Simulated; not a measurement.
Ti₂N (anti-anatase, space group No. 141) under volume change, the unnamed program at the LDA level (PAW), shape and atoms relaxed at each volume.

```
V (Å³/atom)  E − E(relaxed) (meV/atom)  P (GPa)
-----------  -------------------------  -------
10.946                            71.9    23.00
11.306                               …        …
11.667                             7.2     6.56
12.028                             0.0     0.01
12.389                             6.5    -5.60
12.750                               …        …
13.111                            52.7   -14.50
```

What belongs in the gaps?


- 11.306, E − E(relaxed) (meV/atom): 30.3
- 11.306, P (GPa): 14.16
- 12.750, E − E(relaxed) (meV/atom): 24.6
- 12.750, P (GPa): -10.39

What does a third-order Birch–Murnaghan fit give for V₀, B₀ and B′?

V₀ = 12.03 Å³/atom, B₀ = 201 GPa, B′ = 4.1.

Space group I4_1/amd (anti-anatase). The workflow started from a Materials Project entry (that database holds measured and hypothetical structures alike); the Crystallography Open Database files this formula in space group No. 141, but the cells were not matched. Whether it is the stable phase at ambient conditions was not checked. The cell was relaxed with LDA under the symmetry of its start; its stability against distortions is not shown here. No spin polarisation was allowed.

Potentials: the later of the program's two PAW sets.
